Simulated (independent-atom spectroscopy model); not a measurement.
## Electron backscattering and penetration of Na₂Ni₃P₂H₂O₁₀

Material: Na₂Ni₃P₂H₂O₁₀, density 3.682 g/cm³ (from a DFT-relaxed cell). Monte Carlo simulation with 6000 electron tracks, free-atom Dirac elastic cross sections and the Joy-Luo stopping power; no straggling, secondaries or channelling.

Beam tilt 70° from the normal.

```tsv
beam (keV)	backscatter coefficient	mean exit energy / beam energy	depth holding 99 % of tracks (nm)	median deposition depth (nm)	radius holding 90 % of exits (nm)
10	0.50	0.77	610	150	440
15	0.50	0.77	1200	300	870
25	0.51	0.78	2900	740	2100
```

Run: 0.89 s of CPU time on 1 thread of Intel(R) Xeon(R) Processor @ 2.60GHz (shared host), peak memory 0.87 GiB.
